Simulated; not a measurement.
# PaAg in the CrB-type structure

The computed numbers are results of PBE+U (U_eff = 3 eV on Pa 5f), scalar-relativistic (collinear spin) in a plane-wave PAW code at 420 eV, 6×6×4 k-mesh, Gaussian smearing of 0.05 eV; PAW files: the program's generated set soft_2.

```yaml
crystal:
  lattice:
    - [1.80748, -6.11387, 0.00000]
    - [1.80748, 6.11387, 0.00000]
    - [0.00000, 0.00000, 4.64233]
  atoms:
    - { symbol: Pa, position: [0.83668, 0.16332, 0.25000] }
    - { symbol: Pa, position: [0.16332, 0.83668, 0.75000] }
    - { symbol: Ag, position: [0.56599, 0.43401, 0.25000] }
    - { symbol: Ag, position: [0.43401, 0.56599, 0.75000] }
```

The cell came from substitution into a structure type; no database entry of this phase was matched, which doesn't show that none exists.

Starting moments: Pa 1.1 μB on each such atom, all parallel.

Two runs on this cell, alike but for how the open shells were started and searched, both converged. The ends of their outputs, energies left out:

Run A:

```
Magnetization: 2.4286 μB (33.2143 up, 30.7857 down)
Absolute magnetization: 2.4671 μB (∫|ρ↑−ρ↓|, with the PAW one-centre terms)
Per-site moments (μB) at R_I (Å): [(1.02426, 1.30908), (1.02426, 1.30908), (0.01198, 1.16617), (0.01198, 1.16617)]
Entropy (-TS):   -0.005436 eV (-1.359 meV/atom)
Fermi energy:    15.691444 eV
--- Stress (GPa, compression-positive) ---
       -0.828904       0.000000       0.000000
        0.000000       0.336955       0.000000
        0.000000       0.000000       0.049581
  P = ⅓ Tr σ = -0.1475 GPa (-1.475 kbar)
--- Löwdin populations: 4 sites ---
  site symbol       q [e]    m [muB]
     0     Pa     13.4356     1.2100
     1     Pa     13.4356     1.2100
     2     Ag     18.4613     0.0016
     3     Ag     18.4613     0.0016
--- Occupation matrices: 2 shells (run DFT+U table (all-electron-ortho-atomic); ε = 1.09e-3) ---
  Pa0 f_5F up     Tr n = 1.1683  λ = 0.019 0.023 0.023 0.027 0.047 0.058 0.972  [x(x2-3y2) 0.67 B1(1.00) | 2× z3 0.49 A1(0.50) | xyz 1.00 A2(1.00) | y(3x2-y2) 0.81 A1(1.00) | z(x2-y2) 0.97 B2(1.00) | xz2 0.67 B1(1.00)]
  Pa0 f_5F dn     Tr n = 0.1541  λ = 0.016 0.017 0.018 0.020 0.021 0.031 0.031  [2× z3 0.44 B1(0.50) | xyz 1.00 A2(1.00) | yz2 0.91 A1(1.00) | xz2 0.80 B1(1.00) | 2× y(3x2-y2) 0.45 A1(0.50)]
  Pa1 f_5F up     Tr n = 1.1683  λ = 0.019 0.023 0.023 0.027 0.047 0.058 0.972  [x(x2-3y2) 0.67 B1(1.00) | 2× z3 0.49 A1(0.50) | xyz 1.00 A2(1.00) | y(3x2-y2) 0.81 A1(1.00) | z(x2-y2) 0.97 B2(1.00) | xz2 0.67 B1(1.00)]
  Pa1 f_5F dn     Tr n = 0.1541  λ = 0.016 0.017 0.018 0.020 0.021 0.031 0.031  [2× z3 0.44 B1(0.50) | xyz 1.00 A2(1.00) | yz2 0.91 A1(1.00) | xz2 0.80 B1(1.00) | 2× y(3x2-y2) 0.45 A1(0.50)]
```

Run B:

```
Magnetization: 2.4532 μB (33.2266 up, 30.7734 down)
Absolute magnetization: 2.5031 μB (∫|ρ↑−ρ↓|, with the PAW one-centre terms)
Per-site moments (μB) at R_I (Å): [(1.02181, 1.30908), (1.02181, 1.30908), (0.01791, 1.16617), (0.01791, 1.16617)]
Entropy (-TS):   -0.004114 eV (-1.029 meV/atom)
Fermi energy:    15.712908 eV
--- Stress (GPa, compression-positive) ---
       -0.836988       0.000000       0.000000
        0.000000       0.749799       0.000000
        0.000000       0.000000       0.095085
  P = ⅓ Tr σ = 0.0026 GPa (0.026 kbar)
--- Löwdin populations: 4 sites ---
  site symbol       q [e]    m [muB]
     0     Pa     13.4343     1.2152
     1     Pa     13.4343     1.2152
     2     Ag     18.4635     0.0101
     3     Ag     18.4635     0.0101
--- Occupation matrices: 2 shells (run DFT+U table (all-electron-ortho-atomic); ε = 1.32e-2) ---
  Pa0 f_5F up     Tr n = 1.1594  λ = 0.017 0.024 0.029 0.029 0.043 0.047 0.970  [4× xyz 0.25 A1(0.25) | 2× y(3x2-y2) 0.40 A1(0.50) | z(x2-y2) 1.00 B2(1.00)]
  Pa0 f_5F dn     Tr n = 0.1591  λ = 0.015 0.016 0.017 0.020 0.026 0.032 0.032  [7× z3 0.14 A1(0.29)]
  Pa1 f_5F up     Tr n = 1.1594  λ = 0.017 0.024 0.029 0.029 0.043 0.047 0.970  [4× xyz 0.25 A1(0.25) | 2× y(3x2-y2) 0.40 A1(0.50) | z(x2-y2) 1.00 B2(1.00)]
  Pa1 f_5F dn     Tr n = 0.1591  λ = 0.015 0.016 0.017 0.020 0.026 0.032 0.032  [7× z3 0.14 A1(0.29)]
```

Which run ended in a state above the other, and by how much?

Run B, by 3.3 meV/atom. The Hubbard penalty (U/2) Σ λ(1 − λ), summed over the shells' natural occupations, is 1.10 eV in it and 1.10 eV in the other, beside a total difference of 0.01 eV a cell: the difference lies mostly elsewhere, in which orbitals are filled and how they bond. In the program's symmetry labels (of the site's group or the nearest higher one, in the neighbours' frame), the partly filled channel of Pa holds 1.0 in B2 in the higher state and 1.0 in B1 in the lower.

How was each started, and what does that suggest?

The higher one: from atoms, symmetry kept, no search for lower states. The lower one: carried from the relaxation. That state was reached by 1 of 2 converged starts: carried from the relaxation. Convergence alone doesn't show that the lowest state was found, so several starts are run and the lowest energy is kept.

λ are the eigenvalues of the shell's occupation matrix; the brackets give the leading real orbital and the representation of each set, with weights.

Spin–orbit coupling, which matters for such heavy elements, is left out. Site moments are of spin, integrated over atomic spheres. Outside insulating oxides and halides a U of this size tends to overlocalise the f electrons and swell the cell by several per cent or more; the magnetism that it makes in a metal isn't a prediction either. The k-mesh is coarse, so small energy differences aren't converged.

Run times: 3 of the runs behind this (inputs of 4 atoms) took 19 to 86 s of wall time each, on 2 threads (processor not recorded). The program was a development build.
